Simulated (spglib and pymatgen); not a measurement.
LuIn3: a form to analyse

```
CELL_PARAMETERS angstrom
      4.57392     0.00000     0.00000
      0.00000     4.57392     0.00000
      0.00000     0.00000     4.57392
ATOMIC_POSITIONS crystal
  Lu 0.00000 0.00000 0.00000
  In 0.50000 0.00000 0.50000
  In 0.00000 0.50000 0.50000
  In 0.50000 0.50000 0.00000
```

**Question.** Give it as an XYZ file.

**Answer.** 
```xyz
4
Lattice="4.5739 0.0000 0.0000 0.0000 4.5739 0.0000 0.0000 0.0000 4.5739" Properties=species:S:1:pos:R:3 pbc="T T T"
Lu     0.0000     0.0000     0.0000
In     2.2870     0.0000     2.2870
In     0.0000     2.2870     2.2870
In     2.2870     2.2870     0.0000
```

Structure: Materials Project mp-977, relaxed with DFT. (spglib and pymatgen; tolerance 0.01 Å.)
